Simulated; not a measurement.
Cs2NbF6:
```
Cs2NbF6
1.0
    6.36544     0.00000     0.00000
   -3.18272     5.51263     0.00000
    0.00000     0.00000     4.87887
Cs Nb F
2 1 6
Cartesian
  3.18272   1.83754   1.46476
  0.00000   3.67509   3.41411
  0.00000   0.00000   0.00000
  4.89405   0.84951   3.85472
 -1.71133   4.66312   1.02415
  3.18272   3.81362   3.85472
  0.00000   1.69901   1.02415
  1.47139   0.84951   3.85472
  1.71133   4.66312   1.02415
```
The run started spin-polarised and ended ferromagnetic.

Relaxed with PBEsol.

Map the valence electron density (e/Å³), cut off at 1 on the plane through (0.667, 0.333, 0.300) spanned by u = [0, 0, 1] and v = [1, -1, 0] in lattice vectors, from PBEsol in a plane-wave PAW code.

x is the fraction of u, y of v (the angle between them is 90°; rows are the nearest grid lines); atoms in the plane: Cs at (0.00, 0.00), Cs at (0.40, 0.67), Nb at (0.70, 0.33), F at (0.49, 0.18), F at (0.91, 0.49).
```
| .*@@*-.         .-#@@*. |
|@@@@#=:.         .:=#@@@@|
|@@%*=:.           .:=*%@@|
|....                 ....|
|                         |
|     ..:----:..          |
|    .:=*#%%%*=:.         |
|   .-#@@%*+%@@#=:        |
|   :=%@@+..=@@@+:.       |
|   .:-*@@@@@@#=:.        |
|..  ..-=**#*=-:.   ..:::.|
|@#:.             .=@@@@@@|
|@@=.            .-#@@@@@@|
|*-.         ...-=+*#@@@@*|
|:.         .:-*@@@@@#+=-:|
|.         .-#@@@@@@@@@+:.|
|.         .:+@@@@@@@@%-..|
|        .:+#@%##%%*-:..  |
|       .-%@@@@@%=:...    |
|       :#@@@@@@@+:       |
|....   .:+@@@@%=.    ....|
|@@%*=:.    ..     .:=*%@@|
|@@@@#=:.         .:=#@@@@|
| .*@@*-.         .-#@@*. |
```
Scale: ten equal steps from 0.000 (start of ' ') to 1.00 (end of '@'), in the order ' .:-=+*#%@'; x runs from 0.000 to 1.00, y from 0.000 (bottom) to 1.00 (top).

The density is the valence pseudo-density with augmentation charge, so density and ELF within about 1 Å of a nucleus are not all-electron values.

Space group P-3m1. The workflow started from a Materials Project entry (that database holds measured and hypothetical structures alike); the Crystallography Open Database files this formula in space group No. 164, but the cells were not matched. Whether it is the stable phase at ambient conditions was not checked. Symmetry was held in the PBEsol relaxation; whether a distortion lowers the energy is not shown. The final state is ferromagnetic, chosen from 4 collinear starts compared on coarse meshes (ties went to the first, and starts can fall back to one state), not a proven ground state. No Hubbard U is applied. Scalar-relativistic: spin–orbit coupling is off unless named, which matters more the heavier the elements.

Potentials: the later of the program's two PAW sets.
